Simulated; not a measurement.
## ZrN (rock salt), map of one atom of the cell

ZrN (rock salt)

```
CELL_PARAMETERS angstrom
      0.00000     2.29307     2.29307
      2.29307     0.00000     2.29307
      2.29307     2.29307     0.00000
ATOMIC_POSITIONS crystal
  N  0.00000 0.00000 0.00000
  Zr 0.50000 0.50000 0.50000
```

Two-dimensional scan of atom 1 (N, nearest neighbour Zr at 2.293 Å; its periodic images, 3.2 Å or more away, move with it): u runs along (1.000, 0.000, 0.000), v along (0.000, 0.000, 1.000) (Cartesian). Cell and other atoms are fixed.

All values below come from r2SCAN (plane waves to 500 eV, PAW, scalar-relativistic). k mesh 14×14×14 (Γ-centred), Fermi-Dirac smearing 0.05 eV. Energies are smeared free energies. With partly filled bands, energies and forces of such displacements shift with the k mesh and the smearing. Fu and Fv are the components of the force on the atom. ZrN is run without spin polarisation. ZrN was relaxed with its symmetry unable to fall. The zero of ΔE is the undisplaced structure. Axes are in Å.

ΔE (meV/cell), with u across and v down:

```
v \ u   -0.340  -0.227  -0.113  0.000  0.113  0.227  0.340
------  ------  ------  ------  -----  -----  -----  -----
-0.340    1166     878     704    650    704    878   1166
-0.227     878     532     337    275    337    532    878
-0.113     704     337     134     68    134    337    704
0.000      650     275      68      0     68    275    650
0.113      704     337     134     68    134    337    704
0.227      878     532     337    275    337    532    878
0.340     1166     878     704    650    704    878   1166
```

Fu (eV/Å), with u across and v down:

```tsv
v \ u	-0.340	-0.227	-0.113	0.000	0.113	0.227	0.340
-0.340	3.17	2.02	1.02	0.00	-1.02	-2.02	-3.17
-0.227	3.77	2.33	1.11	0.00	-1.11	-2.33	-3.77
-0.113	4.06	2.47	1.17	0.00	-1.17	-2.47	-4.06
0.000	4.13	2.47	1.20	0.00	-1.20	-2.47	-4.13
0.113	4.06	2.47	1.17	0.00	-1.17	-2.47	-4.06
0.227	3.77	2.33	1.11	0.00	-1.11	-2.33	-3.77
0.340	3.17	2.02	1.02	0.00	-1.02	-2.02	-3.17
```

Key numbers:

```
Property                                                                                                                                                                                            Value
-----------------------------------------------------------------------------  --------------------------------------------------------------------------------------------------------------------------
Principal force constants in the plane (five-point differences of the forces)                                                                                                       10.5 eV/Å², isotropic
Centre of the map                                                                                                                                                                               a minimum
Lowest place on the grid                                                                                                                                            u = 0.000 Å, v = 0.000 Å (0 meV/cell)
Highest place on the grid, met at several equal points                         u = -0.340 Å, v = -0.340 Å; u = 0.340 Å, v = -0.340 Å; u = -0.340 Å, v = 0.340 Å; u = 0.340 Å, v = 0.340 Å (1166 meV/cell)
```

(A displaced cell: forces are minus the slopes of the energy, force constants its curvatures, and phonons follow from these.)
